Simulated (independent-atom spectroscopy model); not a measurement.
**Electron-excited X-ray lines of Li₄Fe₃Sn₃Te₂O₁₆**

Material: Li₄Fe₃Sn₃Te₂O₁₆, density 5.117 g/cm³ (from a DFT-relaxed cell). Calculated thin-foil intensities (RBEB ionisation, xraylib yields and rates) for an ideal detector. Only a fixed set of main lines is modelled (Kα, Kβ; from Sc Lℓ, Lη, Lα, Lβ1-4,6,15, Lγ1-3; from Gd Mα and Mβ, which are rough), and Siegbahn partners within 80 eV are merged at their weighted mean. Lines under 0.5 % are left out.

Conditions: 120 keV beam, spectrum up to 40 keV.

Peaks as energy (keV) (assignment, relative intensity): 0.525 (O Kα1,2, 100.0), 0.615 (Fe Lℓ, 2.9), 0.628 (Fe Lη, 0.77), 0.705 (Fe Lα1,2, 27.1), 0.718 (Fe Lβ1, 7.7), 0.792 (Fe Lβ3,4, 1.5), 3.045 (Sn Lℓ, 1.3), 3.335 (Te Lℓ, 0.79), 3.443 (Sn Lα1,2, 33.8), 3.663 (Sn Lβ1, 14.3), 3.734 (Sn Lβ3,4, 5.9), 3.768 (Te Lα1,2, 21.1), 3.905 (Sn Lβ2,15, 4.0), 4.029 (Te Lβ1, 9.5), 4.101 (Te Lβ3,4, 3.9), 4.132 (Sn Lγ1, 1.7), 4.302 (Te Lβ2,15, 2.8), 4.376 (Sn Lγ2,3, 1.2), 4.572 (Te Lγ1, 1.3), 4.829 (Te Lγ2,3, 0.81), 6.400 (Fe Kα1,2, 34.0), 7.058 (Fe Kβ1,3, 4.6), 25.044 (Sn Kα2, 2.7), 25.271 (Sn Kα1, 5.1), 27.202 (Te Kα2, 1.5), 27.472 (Te Kα1, 2.9), 28.471 (Sn Kβ1,3, 1.4), 30.978 (Te Kβ1,3, 0.82).

Problem. How do the shares of the listed intensity compare with the atomic fractions?

Solution. O: 33.9 % of the intensity, 57.1 % of the atoms; Fe: 26.6 % of the intensity, 10.7 % of the atoms; Sn: 24.2 % of the intensity, 10.7 % of the atoms; Te: 15.4 % of the intensity, 7.1 % of the atoms. Ionisation cross sections and fluorescence yields differ from line to line. No peak is listed for Li (not excited, outside the range or under the cut).
